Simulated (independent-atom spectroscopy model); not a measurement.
Calculated: angle-resolved photoelectron peak ratio of a uniform film on a substrate, with effective attenuation lengths from TPP-2M inelastic mean free paths (nominal band gaps) corrected for elastic scattering by the single-scattering albedo, Dirac-Hartree-Slater cross sections, magic-angle geometry in the dipole approximation. Angles are from the surface normal. Film Co (8.16 g/cm³) on MgO (3.58 g/cm³), photon energy 5414.7 eV, peaks Co 2s (film) and Mg 1s (substrate).

Attenuation lengths: 4.76 nm for the film peak in the film, 4.40 nm for the substrate peak in the film and 7.19 nm in the substrate.

Problem. The model is R = R∞·[1 − exp(−d/(L_f cos θ))]/exp(−d/(L_s cos θ)), with L_f and L_s the lengths of the film and substrate peaks in the film, and R∞ = 1.090 the ratio of the two bulk signals. How thick is the film?

```
emission angle (°)  film/substrate ratio
                 0                 0.828
                10                 0.845
                20                 0.901
                30                  1.01
                40                  1.20
                45                  1.35
                50                  1.56
                55                  1.87
```

Solution. d = 2.6 nm. At normal emission 1 − exp(−d/L_f) = 0.421 and exp(−d/L_s) = 0.554, which gives R ≈ 0.828.
